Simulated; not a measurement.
HfO2 (rutile, space group No. 136) at seven volumes, DFT-PBEsol with PAW potentials, shape and atoms relaxed at each. One row is withheld.

```
V (Å³/atom)  P (GPa)  gap on the k-mesh (eV)
-----------  -------  ----------------------
11.357             ?                       ?
11.732         15.49                    4.10
12.106          7.13                    3.99
12.481          0.00                    3.89
12.855         -6.06                    3.81
13.229        -11.11                    3.74
13.604        -15.34                    3.69
```

Fit the shown pressures and predict the withheld one.

P = (3/2)B₀(x^(7/2) − x^(5/2))[1 + (3/4)(B′ − 4)(x − 1)] with x = (V₀/V)^(2/3). Least squares on the six rows gives V₀ = 12.480 Å³/atom, B₀ = 218 GPa, B′ = 4.64. At V = 11.357, x = 1.0649 and P = 25.60 GPa. The run itself gave 25.30 GPa.

Do the same for the gap.

A parabola in y = ln(V/V₀) gives E_g = 3.89 + (-3.0)y + (7)y² eV; at y = -0.0943 that is 4.23 eV. The run gave 4.23 eV.

Space group P4_2/mnm (rutile). The first step of the workflow began from a Materials Project structure, measured or hypothetical; the Crystallography Open Database copy checked does not list it. It is not the phase usual at ambient conditions (monoclinic, space group No. 14). The cell was relaxed with PBEsol under the symmetry of its start; its stability against distortions is not shown here. The run is not spin-polarised. Spin–orbit coupling is left out wherever it is not named.

Potentials: the later of the program's two PAW sets.
